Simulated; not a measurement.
The relaxed structure here is a generated cell of TiC: the first start was made by placing the elements on the sites of a structure type, and the end was not matched to a known phase here, so it may be hypothetical. Known forms of TiC include space group No. 225.

A relaxed structure of TiC. Computed with PBE (plane waves to 420 eV, PAW, scalar-relativistic).

```xyz
4
Lattice="1.4809 -4.5993 0.0000 1.4809 4.5993 0.0000 0.0000 0.0000 3.0999" Properties=species:S:1:pos:R:3 pbc="T T T"
C      1.4809    -1.1959     2.3250
C      1.4809     1.1959     0.7750
Ti     1.4809    -3.3479     2.3250
Ti     1.4809     3.3479     0.7750
```

Question: Find the space group and the Wyckoff positions (tolerance 0.01 Å).

Answer: Space group Cmcm (No. 63); a = 2.962 Å, b = 9.199 Å, c = 3.100 Å, α = β = γ = 90.00°

```
atom  site  symmetry       x       y       z
----  ----  --------  ------  ------  ------
C       4c       m2m  0.0000  0.6300  0.2500
Ti      4c       m2m  0.0000  0.1360  0.7500
```

Question: Give the shortest distances between elements (the closest pairs, up to four, under 3.6 Å).

Answer: C–Ti 2.14 Å; C–C 2.85 Å; Ti–Ti 2.94 Å.

- Volume per atom = 10.56 Å³
- Band gap = no gap (metallic)
- Density of states at the Fermi level = about 0.22 states/eV/atom (0.05 eV Fermi–Dirac broadening, 16×16×15 k-mesh)

No spin polarisation in the result.

The run could not lose the symmetry of its start: the end is stationary, and may be a saddle point rather than a minimum.
